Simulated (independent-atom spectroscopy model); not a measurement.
Calculated: angle-resolved photoelectron peak ratio of a uniform film on a substrate, with effective attenuation lengths from TPP-2M inelastic mean free paths (nominal band gaps) corrected for elastic scattering by the single-scattering albedo, Dirac-Hartree-Slater cross sections, magic-angle geometry in the dipole approximation. Angles are from the surface normal. Film Cu (8.91 g/cm³) on SrTiO₃ (5.12 g/cm³), photon energy 9251.7 eV, peaks Cu 1s (film) and Ti 1s (substrate).

Attenuation lengths: 0.449 nm for the film peak in the film, 4.36 nm for the substrate peak in the film and 5.83 nm in the substrate.

Task: The model is R = R∞·[1 − exp(−d/(L_f cos θ))]/exp(−d/(L_s cos θ)), with L_f and L_s the lengths of the film and substrate peaks in the film, and R∞ = 0.9665 the ratio of the two bulk signals. How thick is the film?

```
emission angle (°)  film/substrate ratio
                 0                  2.91
                10                  2.96
                20                  3.12
                30                  3.45
                40                  4.07
                45                  4.59
                50                  5.36
                55                  6.59
```

Result: d = 4.8 nm. At normal emission 1 − exp(−d/L_f) = 1.00 and exp(−d/L_s) = 0.333, which gives R ≈ 2.91.
